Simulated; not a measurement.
Zn3CdS4:
```cif
data_CdS4Zn3
_chemical_formula_sum 'Zn3 Cd1 S4'
_space_group_name_H-M_alt 'P-43m'
_space_group_IT_number 215
_space_group_name_Hall 'P -4 2 3'
_cell_length_a 5.41107
_cell_length_b 5.41107
_cell_length_c 5.41107
_cell_angle_alpha 90.000
_cell_angle_beta 90.000
_cell_angle_gamma 90.000
loop_
_atom_site_label
_atom_site_type_symbol
_atom_site_symmetry_multiplicity
_atom_site_Wyckoff_symbol
_atom_site_fract_x
_atom_site_fract_y
_atom_site_fract_z
_atom_site_occupancy
Zn1 Zn 3 c 0.00000 0.50000 0.50000 1
Cd1 Cd 1 a 0.00000 0.00000 0.00000 1
S1 S 4 e 0.26243 0.26243 0.26243 1
```

This is the LDA-relaxed structure.

Problem. All from LDA (plane waves, PAW), unless another level is named. Give the static dielectric constant ε0 (ions relaxed, cell fixed).

Solution. 9.31.

Problem. Give the electronic dielectric constant ε∞ (DFPT).

Solution. 6.41.

Problem. Give the Born charges (a third of the trace).

Solution. Zn +1.97, Cd +2.04, S -1.99 e.

The first step of the workflow began from a Materials Project structure, measured or hypothetical; the Crystallography Open Database copy checked does not list it. With Zn and Cd taken as one species the cell has the higher symmetry F-43m, so it may be an ordered model of a mixed-site phase. Its standing as an ambient phase is unchecked. The LDA relaxation kept the symmetry of its start; phonons on a q-mesh show no instability. Spin–orbit coupling is left out wherever it is not named.

Potentials: the later of the program's two PAW sets.
